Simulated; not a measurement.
A starting guess for AlGaAs₂:

```
CELL_PARAMETERS angstrom
      4.00010     0.00000     0.00000
      0.00000     4.00010     0.00000
      0.00000     0.00000     5.65700
ATOMIC_POSITIONS crystal
  Ga 0.00000 0.00000 0.00000
  As 0.50000 0.00000 0.24966
  Al 0.50000 0.50000 0.50000
  As 0.00000 0.50000 0.75034
```

**Question.** What pressure and largest force component does PBE in a plane-wave PAW code find here?

**Answer.** 3.0 GPa and 0.13 eV/Å.

**Question.** Cell and atoms are relaxed under the start's symmetry. What changes?

**Answer.** The volume grows by 4.3 % and the energy changes by -9 meV/atom; space group P-4m2. Structure at the end of this first relaxation, on a coarse k-mesh:
```
CELL_PARAMETERS angstrom
      4.06134     0.00000     0.00000
      0.00000     4.06134     0.00000
      0.00000     0.00000     5.72140
ATOMIC_POSITIONS crystal
  Ga 0.00000 0.00000 0.00000
  As 0.50000 0.00000 0.25159
  Al 0.50000 0.50000 0.50000
  As 0.00000 0.50000 0.74841
```

The start of the workflow was typed in or built on a structure type; neither database checked (COD, Materials Project) lists it. Whether it is the stable phase at ambient conditions was not checked. The PBE relaxation kept the symmetry of its start; whether a distortion lowers the energy is not shown.

Potentials: the earlier of the program's two PAW sets.
